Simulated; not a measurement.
Computed properties of SiGe

SiGe:
```xyz
4
Lattice="1.9605 1.1319 6.3918 -1.9605 1.1319 6.3918 0.0000 -2.2637 6.3918" Properties=species:S:1:pos:R:3 pbc="T T T"
Si     0.0000     0.0000    18.0028
Si     0.0000     0.0000     1.1725
Ge     0.0000     0.0000     8.3590
Ge     0.0000     0.0000    10.8162
```

Space group R-3m (No. 166); conventional cell a = b = 3.921 Å, c = 19.175 Å, α = β = 90.00°, γ = 120.00°.

Method: plane-wave PAW PBEsol. Geometry: relaxed at this level of theory. Other levels are named where they apply.

**Cell and energy**

Volume per atom: 21.27 Å³
Density: 3.93 g/cm³
Formation energy from the elements (no fitted shifts): 0.012 eV/atom

**Electronic structure**

- Band gap = 0.33 eV (indirect)
- Valence-band maximum = at Γ
- Conduction-band minimum = at F (3 equivalent valleys)
- Smallest direct gap on the standard path = 0.88 eV
- Electron effective mass = 0.11, 0.19, 0.90 mₑ (principal values)
- Electron effective mass with spin–orbit coupling = 0.11, 0.19, 0.90 mₑ (principal values)
- Hole effective mass, band 1 of 2 at the edge = 0.34 along x, 0.58 along z (mₑ)
- Hole effective mass, band 2 of 2 at the edge = 0.063 along x, 0.58 along z (mₑ)
- Hole effective mass with spin–orbit coupling = 0.11, 0.11, 0.58 mₑ (principal values)
- HSE06 gap on the PBEsol cell = 1.01 eV
- Gap with spin–orbit coupling = 0.27 eV

**Mechanics**

* **Bulk modulus (Birch–Murnaghan fit)**: 80.8 GPa
* **Pressure derivative B′**: 4.5
* **Elastic constants (relaxed ions, GPa)**: C11 = 165, C12 = 44.2, C13 = 34.9, C14 = -12.3, C33 = 171, C44 = 50.8
* **Mechanical stability**: stable (all eigenvalues of C positive)
* **Hill bulk and shear moduli**: 81.0 and 56.6 GPa
* **Young's modulus**: 138 GPa
* **Poisson's ratio**: 0.22
* **Debye temperature from the elastic constants**: 451 K

**Dielectric response**

Electronic dielectric constant ε∞ (DFPT): 15.3 (xx = yy), 15.5 (zz)
Born charges (a third of the trace): Si -0.05, Ge +0.05 e

**Phonons**

- Highest zone-centre frequency (without LO–TO term): 467 cm^-1
- Zone-centre stability: no imaginary mode at Γ

The start of the workflow was typed in or built on a structure type; neither database checked (COD, Materials Project) lists it. Whether it is the stable phase at ambient conditions was not checked. The cell was relaxed with PBEsol under the symmetry of its start. The references are the lowest solids computed at this level, not always the standard phases. Scalar-relativistic: spin–orbit coupling is off unless named, which matters more the heavier the elements.

Potentials: the earlier of the program's two PAW sets. The files were generated under PBE; for other functionals the program regenerates the frozen cores, and for LDA and PBEsol the local potential too.
